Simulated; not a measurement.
CdTe:
```yaml
crystal:
  lattice:
    - [0.00000, 2.99881, 2.99881]
    - [2.99881, 0.00000, 2.99881]
    - [2.99881, 2.99881, 0.00000]
  atoms:
    - { symbol: Cd, position: [0.00000, 0.00000, 0.00000] }
    - { symbol: Te, position: [0.50000, 0.50000, 0.50000] }
```

Relaxed with PBEsol.

Problem. Decompose the optical modes at the zone centre into irreducible representations, and say which are infrared and Raman allowed.

Solution. Point group m-3m: Γ_opt = T1u. Infrared: T1u. Raman: none.

Problem. Assign frequencies (DFPT, PBEsol in a plane-wave PAW code).

Solution. T1u 86 cm⁻¹.

Space group Fm-3m (rock salt). This is a known high-pressure phase of the composition, computed here at zero pressure and temperature. Symmetry was held in the PBEsol relaxation; of distortions, only those at the zone centre were tested. As this level gives no gap, phonon frequencies hold no LO–TO term and depend on the k-mesh and smearing (Fermi–Dirac, 0.1 eV here). Spin–orbit coupling is left out wherever it is not named.

Potentials: the earlier of the program's two PAW sets. The files were generated under PBE; for other functionals the program regenerates the frozen cores, and for LDA and PBEsol the local potential too.
